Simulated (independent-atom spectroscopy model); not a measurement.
**SrB₂Ir₂: ion backscattering**

Material: SrB₂Ir₂, density 10.79 g/cm³ (from a cell in the Crystallography Open Database). Calculated for a thin film: kinematic factor at the mean atomic weight, Rutherford cross section in the laboratory frame with L'Ecuyer screening, area = atoms × cross section. Energy loss, isotope splitting and nuclear resonances are left out, resolution is ideal, and atoms about as light as the ion give no peak.

Conditions: 0.3 MeV ¹H ions, scattering angle 170°.

```
energy (keV)  assignment  relative intensity  kinematic factor  cross section (b/sr)
       207.0           B                0.44            0.6901                 0.359
       286.6          Sr                12.6            0.9554                  20.7
       293.8          Ir               100.0            0.9794                  82.0
```

**Question.** How do the shares of the listed intensity compare with the atomic fractions?

**Answer.** Ir: 88.5 % of the intensity, 40.0 % of the atoms; Sr: 11.1 % of the intensity, 20.0 % of the atoms; B: 0.4 % of the intensity, 40.0 % of the atoms. The Rutherford cross section grows roughly as Z².
